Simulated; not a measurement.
# Ba2PCl: what symmetry allows forces and stress to be

```
CELL_PARAMETERS angstrom
2.01000 1.16048 7.52042
-2.89747 1.12422 7.79828
-0.47514 -3.07138 7.79827
ATOMIC_POSITIONS crystal
Ba 0.23500 0.24072 0.24072
Ba 0.76500 0.75928 0.75928
P 0.50000 0.50000 0.50000
Cl 0.00000 0.00000 0.00000
```

The calculation used an electronic-structure code, DFT PBE, scalar-relativistic, plane waves, PAW.

Cutoff 420 eV; k points 9×9×9 on the computed 4-atom cell (Γ-centred); Gaussian smearing, width 0.02 eV; no spin polarisation.

This distorted cell has space group C2/m, with 4 operations.

**Question.** Without a calculation: in which directions can each atom feel a force?

**Answer.** A force must be left unchanged by every operation that keeps its atom in place, so it lies in the space that those operations leave fixed. Atoms that the group maps onto each other feel forces of one size.
```
atom site symmetry operations at the site equivalent to atom allowed force (Cartesian)
 Ba1              m                       2                   1  in the plane normal to (-0.50, 0.87, 0.00)
 Ba2              m                       2                   1  in the plane normal to (-0.50, 0.87, 0.00)
  P3            2/m                       4                   3                                        none
 Cl4            2/m                       4                   4                                        none
```

That leaves 2 independent force components of 12. A relaxation in this cell that keeps the symmetry moves the atoms in these directions alone.

**Question.** And the stress tensor?

**Answer.** It must be invariant under the point group, which leaves 4 independent components. Linear relations between components hold in this frame.

**Question.** Do the computed values obey this?

**Answer.** Yes. Forces (eV/Å):
```
Ba1  0.361  0.208  0.015
Ba2 -0.361 -0.208 -0.015
P3   0.000  0.000  0.000
Cl4  0.000  0.000  0.000
```

Stress (GPa, compression positive, xx yy zz yz xz xy): -2.59 -2.48 -0.86 1.28 2.22 -0.10. The program imposes the same operations on density, forces and stress, so this confirms the analysis and is no independent test of the calculation.

Cost: the PBE single point behind this (4 atoms in its input) took 79 s of wall time on one thread (processor not recorded). Command: `dft run input.yaml --threads 1 --pin off --max-ram 1331MiB --backend cpu --events-out ev --progress --plain --runs-dir out`. The program was a development build.
